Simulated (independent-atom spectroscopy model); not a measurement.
ErMn₂Ge₂: calculated X-ray and electron spectroscopy data

Density 7.832 g/cm³ (from a DFT-relaxed cell); formula mass 422 g/mol; mass fractions Er 39.6 %, Mn 26.0 %, Ge 34.4 %.

**Photoelectron survey.** Peak areas are calculated for a homogeneous solid (computed cross sections, dipole angular factors, TPP-2M paths, tabulated binding energies of the elements, no chemical shifts). The TPP-2M gap parameter is set to 0, which shortens the paths if the solid is an insulator. Listed are full shells bound by more than 14 eV, with kinetic energy above 150 eV and area above 1 % of the strongest (a doublet is listed only if both partners pass the cuts on binding and kinetic energy, and then whole if its stronger partner passes 1 %); Auger lines and the 2s levels of N, O and F are left out, and shallow levels are bands in real solids.

Conditions: photon energy 1253.6 eV, 60° between source and analyser.

```csv
binding energy (eV),assignment,relative intensity
24.7,Er 5p3/2,4.5
29.2,Ge 3d5/2,17.0
29.8,Ge 3d3/2,11.6
31.4,Er 5p1/2,2.1
47.2,Mn 3p,25.2
50.6,Er 5s,2.3
82.3,Mn 3s,10.9
120.8,Ge 3p3/2,39.0
124.9,Ge 3p1/2,20.1
167.6,Er 4d,92.2
180.1,Ge 3s,18.3
320.2,Er 4p3/2,27.7
366.2,Er 4p1/2,11.4
449.8,Er 4s,9.5
638.7,Mn 2p3/2,100.0
649.9,Mn 2p1/2,50.9
769.1,Mn 2s,35.3
```

**X-ray optical constants.** Calculated from Henke scattering factors for independent atoms, n = 1 − δ + iβ; rough below about 100 eV and near edges. The attenuation length counts photoabsorption alone, and no critical angle is given where β exceeds 0.3 δ.

| hν (eV) | δ | β | attenuation length (μm) | critical angle (°) |
| --- | --- | --- | --- | --- |
| 54.8 | 6.229e-02 | 9.070e-02 | 0.0198 | – |
| 837 | 1.356e-03 | 5.340e-04 | 0.221 | – |
| 929.7 | 1.119e-03 | 3.808e-04 | 0.279 | – |
| 1486.7 | 4.584e-04 | 2.738e-04 | 0.242 | – |
| 1740 | 3.916e-04 | 1.597e-04 | 0.355 | – |
| 6150 | 3.475e-05 | 2.092e-06 | 7.67 | 0.478 |
| 11700 | 9.911e-06 | 1.121e-06 | 7.52 | 0.255 |
| 12398.4 | 8.952e-06 | 9.111e-07 | 8.73 | 0.242 |
| 22162.9 | 2.869e-06 | 1.061e-07 | 42.0 | 0.137 |

The total electron density is 2.03 per Å³.

**X-ray fluorescence.** Calculated with the Sherman equation for a thick sample under monochromatic light: primary fluorescence only, ideal detector. Only a fixed set of main lines is modelled (Kα, Kβ; from Sc Lℓ, Lη, Lα, Lβ1-4,6,15, Lγ1-3; from Gd Mα and Mβ, which are rough), and Siegbahn partners within 80 eV are merged at their weighted mean. Lines under 1 keV or 0.3 % are left out.

Conditions: 12 keV photons, incidence 45°, take-off 45° from the surface.

```tsv
energy (keV)	assignment	relative intensity	depth (μm)
1.188	Ge Lα1,2	0.33	0.33
5.895	Mn Kα1,2	25.7	2.6
6.151	Er Lℓ	1.1	2.8
6.490	Mn Kβ1,3	3.9	3.0
6.944	Er Lα1,2	22.2	2.4
7.058	Er Lη	0.37	2.5
7.745	Er Lβ4	2.2	2.8
7.811	Er Lβ1	15.6	2.9
7.939	Er Lβ3	3.1	2.9
8.189	Er Lβ2,15	4.7	3.0
9.088	Er Lγ1	2.7	2.8
9.412	Er Lγ2,3	1.2	2.6
9.876	Ge Kα1,2	100.0	2.7
10.980	Ge Kβ1,3	16.4	3.1
11.101	Ge Kβ2	0.36	3.1
```

The depth is the 1/e sampling depth of each line in this geometry.
